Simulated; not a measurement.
Here is the system:

CdS:
```yaml
crystal:
  lattice:
    - [3.84016, 0.00000, 0.00000]
    - [-1.92008, 3.32568, 0.00000]
    - [0.00000, 0.00000, 6.44740]
  atoms:
    - { symbol: Cd, position: [0.00000, 0.00000, 0.00000] }
    - { symbol: Cd, position: [0.00000, 0.00000, 0.50000] }
    - { symbol: S, position: [0.33333, 0.66667, 0.25000] }
    - { symbol: S, position: [0.66667, 0.33333, 0.75000] }
```

This is the HSE06-relaxed structure.

All from HSE06 in a plane-wave PAW code, unless another level is named. Predict the Bader charges.

Cd +1.02, S -1.02 e.

Space group P6_3/mmc (NiAs type). A made-up cell: these elements were put on the sites of a structure type; neither database checked (COD, Materials Project) lists it. It is not the phase usual at ambient conditions (space group No. 186, 216). The cell was relaxed with HSE06 under the symmetry of its start; whether a distortion lowers the energy is not shown.

Potentials: the later of the program's two PAW sets.
